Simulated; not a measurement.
The following input was run with an electronic-structure code.

```yaml
crystal:
  lattice:
    - [0.0, 3.7977436534, 3.7977436534]
    - [3.7977436534, 0.0, 3.7977436534]
    - [3.7977436534, 3.7977436534, 0.0]
  atoms:
    - { symbol: Na, position: [0.25, 0.25, 0.25] }
    - { symbol: Na, position: [0.75, 0.75, 0.75] }
    - { symbol: Li, position: [0.5, 0.5, 0.5] }
    - { symbol: "N", position: [0.0, 0.0, 0.0] }
    - { symbol: F, position: [0.2389011946, 0.7610988054, 0.7610988054] }
    - { symbol: F, position: [0.2389011946, 0.7610988054, 0.2389011946] }
    - { symbol: F, position: [0.7610988054, 0.2389011946, 0.7610988054] }
    - { symbol: F, position: [0.7610988054, 0.7610988054, 0.2389011946] }
    - { symbol: F, position: [0.2389011946, 0.2389011946, 0.7610988054] }
    - { symbol: F, position: [0.7610988054, 0.2389011946, 0.2389011946] }
basis:
  ecutwfc: 420
kpoints:
  mp_grid: { grid: [6, 6, 6] }
  band_path:
    path:
      - [[0.0, 0.0, 0.0], [0.5, 0.0, 0.5], [0.625, 0.25, 0.625]]
      - [[0.375, 0.375, 0.75], [0.0, 0.0, 0.0], [0.5, 0.5, 0.5], [0.5, 0.25, 0.75], [0.5, 0.0, 0.5]]
    npoints: 14
hamiltonian:
  xc: lda
scf:
  occupations: { method: gaussian, width: 0.02 }
  n_extra_bands: 25
output:
  forces: true
  stress: true
  eigenvalues: true
  populations: true
  dos: { projected: true, de: 0.02, nscf_kmesh: { grid: [9, 9, 9] } }
  bader: true
  write_density: true
  write_potential: true
  elf: true
  volumetric_format: npy
```

Run as
```bash
dft run input.yaml --threads 2 --pin off --max-ram 5120MiB --backend cpu --events-out ev --progress --plain --runs-dir out
```

All numbers below come from an electronic-structure code, DFT LDA, scalar-relativistic, plane waves, PAW.

Abridged output (iterations and final results):

```
SCF iter   1: F=—  HF=-8270.145360 eV  |F-HF|=—  |Δ(HF+E_count)|=         —  Δρ=1.99e-2  dr2=2.97e-1  ethr=1.77e-3  ⟨swp⟩=5.9  Hψ=4194  notcnv=0  defer=89
SCF iter   2: F=—  HF=-8270.057659 eV  |F-HF|=—  |Δ(HF+E_count)|=   8.77e-2  Δρ=9.03e-3  dr2=6.72e-2  ethr=4.37e-4  ⟨swp⟩=2.5  Hψ=1536  notcnv=0  defer=309
SCF iter   3: F=—  HF=-8270.047634 eV  |F-HF|=—  |Δ(HF+E_count)|=   1.00e-2  Δρ=4.48e-3  dr2=2.63e-2  ethr=9.88e-5  ⟨swp⟩=2.3  Hψ=1039  notcnv=0  defer=310
SCF iter   4: F=—  HF=-8270.043402 eV  |F-HF|=—  |Δ(HF+E_count)|=   4.23e-3  Δρ=1.79e-3  dr2=4.05e-3  ethr=3.87e-5  ⟨swp⟩=2.0  Hψ=705  notcnv=0  defer=310
SCF iter   5: F=—  HF=-8270.042491 eV  |F-HF|=—  |Δ(HF+E_count)|=   9.12e-4  Δρ=4.39e-4  dr2=2.51e-4  ethr=5.96e-6  ⟨swp⟩=2.1  Hψ=847  notcnv=0  defer=310
SCF iter   6: F=—  HF=-8270.042436 eV  |F-HF|=—  |Δ(HF+E_count)|=   5.51e-5  Δρ=5.01e-5  dr2=4.90e-6  ethr=3.69e-7  ⟨swp⟩=2.5  Hψ=950  notcnv=0  defer=310
SCF iter   7: F=—  HF=-8270.042436 eV  |F-HF|=—  |Δ(HF+E_count)|=   9.24e-9  Δρ=1.39e-5  dr2=1.79e-7  ethr=7.21e-9  ⟨swp⟩=2.1  Hψ=1028  notcnv=0  defer=310
SCF iter   8: F=-8270.042436 eV  HF=-8270.042436 eV  |F-HF|=1.44e-10  |Δ(HF+E_count)|=   5.21e-8  Δρ=2.09e-6  dr2=3.74e-9  ethr=1.47e-10  ⟨swp⟩=14.8  Hψ=6376  notcnv=0
SCF 1 converged in 8 iterations: F = -8270.042436 eV  dr2 = 3.74e-9
SCF converged after 8 iterations
Free energy (F): -8270.042436 eV
Harris-Foulkes:  -8270.042436 eV  (|F-HF|=1.44e-10)
Internal energy: -8270.042436 eV  (E = F + TS)
E sigma→0 (E₀):  -8270.042436 eV
Fermi energy:    2.359188 eV
--- Per-component energies (eV) ---
  E_band       = -791.203980
  E_kinetic    = 1598.239026
  E_local      = -5928.451627  (includes V_loc(G=0)·N_el)
  E_nonlocal   = 703.226653
  E_hartree    = 2064.842162
  E_xc         = -609.511216
  E_vxc        = -788.449733  (∫ρ·V_xc dr)
  E_paw        = -1743.169176  (= ΣΔE_a)
  E_vpaw       = -505.464286  (= ΣTr[D̂ρ^β])
  E_aug_tail   = 0.012938  (compensation charges beyond the density's cutoff)
  E_ewald      = -4356.272528
  E_core_change = 1.041334  (= ΣΔE_core)
  E_smearing   =  0.000000  (= −TS)
--- Forces (eV/Å), atoms counted from 1 ---
  atom   1  Na     0.00000000     0.00000000     0.00000000
  atom   2  Na     0.00000000     0.00000000     0.00000000
  atom   3  Li     0.00000000     0.00000000     0.00000000
  atom   4  N      0.00000000     0.00000000     0.00000000
  atom   5  F      0.28801824     0.00000000     0.00000000
  atom   6  F      0.00000000    -0.28801824     0.00000000
  atom   7  F      0.00000000     0.28801824     0.00000000
  atom   8  F      0.00000000     0.00000000     0.28801824
  atom   9  F      0.00000000     0.00000000    -0.28801824
  atom  10  F     -0.28801824     0.00000000     0.00000000
--- Stress (GPa, compression-positive) ---
       -7.443988       0.000000       0.000000
        0.000000      -7.443988       0.000000
        0.000000       0.000000      -7.443988
  P = ⅓ Tr σ = -7.4440 GPa (-74.440 kbar)
--- Band table (eV; the first three rows and the last of 16) ---
  k-point 0: bands = ["-46.5452", "-46.5435", "-39.8033", "-20.4313", "-19.1937", "-19.1937", "-19.1937", "-19.0557", "-19.0557", "-19.0557", "-19.0394", "-19.0394", "-19.0394", "-18.7305", "-18.7305", "-11.6607", "-4.3775", "-4.3775", "-4.3775", "-1.9930", "-1.9930", "-1.9930", "-0.5202", "-0.5202", "-0.2301", "-0.2301", "-0.2301", "-0.2096", "-0.2096", "-0.2096", "-0.0077", "0.5028", "0.5028", "0.5028", "3.8472", "3.8472", "3.8472", "7.5138", "11.5727", "14.4436", "14.4436", "14.4436", "14.5997", "14.5997", "14.5997", "14.6058", "14.6058", "17.4860", "17.8172", "17.8172", "17.8172", "18.5599", "18.5599", "18.5599", "22.2180", "22.2180", "22.2180", "25.9949", "25.9949"]
  k-point 1: bands = ["-46.5451", "-46.5436", "-39.8033", "-20.4068", "-19.2935", "-19.1990", "-19.1990", "-19.0544", "-19.0544", "-19.0318", "-19.0258", "-19.0258", "-18.9971", "-18.7427", "-18.7427", "-11.6257", "-4.4150", "-4.2758", "-4.2758", "-1.9688", "-1.9076", "-1.9076", "-0.7120", "-0.7120", "-0.5830", "-0.3426", "-0.3426", "-0.1876", "-0.1606", "-0.1606", "0.2999", "0.4125", "0.4125", "0.4548", "3.8047", "3.9919", "3.9919", "7.8427", "11.5684", "13.6249", "13.9455", "13.9455", "14.4189", "14.4189", "15.3590", "15.3590", "15.5044", "17.2030", "17.6119", "18.0459", "18.0459", "18.7282", "18.7282", "18.8549", "22.3032", "22.3032", "22.4231", "24.4954", "24.4954"]
  k-point 2: bands = ["-46.5448", "-46.5439", "-39.8033", "-20.3512", "-19.4361", "-19.2003", "-19.2003", "-19.0818", "-19.0818", "-19.0127", "-18.9712", "-18.9712", "-18.9472", "-18.7737", "-18.7737", "-11.5553", "-4.4883", "-4.0410", "-4.0410", "-1.8944", "-1.7103", "-1.7103", "-1.0544", "-1.0544", "-1.0119", "-0.6480", "-0.6480", "-0.0773", "-0.0773", "-0.0739", "0.2573", "0.2573", "0.3300", "0.5768", "3.7233", "4.2524", "4.2524", "8.7095", "11.0104", "13.5744", "13.5744", "13.6191", "14.2259", "14.2259", "15.5357", "16.1817", "16.1817", "17.0410", "17.5734", "18.5157", "18.5157", "19.1447", "19.1447", "19.4306", "21.8348", "21.8348", "22.6967", "23.0689", "23.0689"]
  k-point 15: bands = ["-46.5445", "-46.5442", "-39.8033", "-20.2749", "-19.4347", "-19.3509", "-19.2821", "-19.0551", "-19.0377", "-19.0364", "-18.9835", "-18.9096", "-18.8902", "-18.8264", "-18.7547", "-11.4474", "-4.1519", "-4.1477", "-4.0603", "-2.0006", "-1.6253", "-1.5117", "-1.1198", "-0.9342", "-0.8561", "-0.8513", "-0.5003", "-0.4271", "-0.3495", "-0.3070", "-0.2697", "-0.0106", "0.3497", "1.0129", "4.1141", "4.1445", "4.1948", "10.3670", "11.0370", "11.3982", "12.1140", "13.5506", "14.9801", "16.1042", "16.5148", "16.8110", "16.8111", "16.8983", "17.0619", "17.9810", "18.9067", "19.6453", "19.7420", "20.3411", "20.6003", "20.8159", "21.5649", "22.7629", "22.8600"]
--- Löwdin populations: 10 sites ---
  site symbol q [e]
     0     Na      8.2194
     1     Na      8.2194
     2     Li      2.2396
     3      N      4.4872
     4      F      7.4381
     5      F      7.4381
     6      F      7.4381
     7      F      7.4381
     8      F      7.4381
     9      F      7.4381
  spilling = 0.003026 (of n_electrons = 68.000000)
--- Bader charges: 10 sites ---
  site symbol charge [e]  shift [e]
     0     Na      0.9120     0.0000
     1     Na      0.9120     0.0000
     2     Li      0.9014     0.0010
     3      N      0.7421     0.0003
     4      F     -0.5779     0.0001
     5      F     -0.5779     0.0001
     6      F     -0.5779     0.0001
     7      F     -0.5779     0.0001
     8      F     -0.5779     0.0001
     9      F     -0.5779     0.0001
  estimated error of the sums over rays = 8.9e-5 e
```

The calculation finished and met its thresholds.

It took 110 s on 2 threads of AMD EPYC (Zen 3) (shared host), peak memory 0.56 GiB.